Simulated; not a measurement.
Given:

BaTiO3:
```xyz
5
Lattice="3.9555 0.0000 0.0000 0.0000 3.9555 0.0000 0.0000 0.0000 4.0460" Properties=species:S:1:pos:R:3 pbc="T T T"
Ba     1.9777     1.9777     2.3577
Ti     0.0000     0.0000     0.3962
O      0.0000     1.9777     0.2563
O      1.9777     0.0000     0.2563
O      0.0000     0.0000     2.2361
```

This is the PBEsol-relaxed structure.

Q: All from PBEsol in a plane-wave PAW code, unless another level is named. Estimate the gap with spin–orbit coupling.

A: 1.85 eV.

Q: Next, the formation energy from the elements (no fitted shifts)?

A: -3.18 eV/atom.

Q: Next, the hole effective mass?

A: 0.80, 0.80, 22 mₑ (principal values).

Space group P4mm. The cell was relaxed with PBEsol under the symmetry of its start. No spin polarisation was allowed. The references are the lowest solids computed at this level, not always the standard phases (solids in place of the gases). Scalar-relativistic: spin–orbit coupling is off unless named, which matters more the heavier the elements.

Potentials: the earlier of the program's two PAW sets. The files were generated under PBE; for other functionals the program regenerates the frozen cores, and for LDA and PBEsol the local potential too.
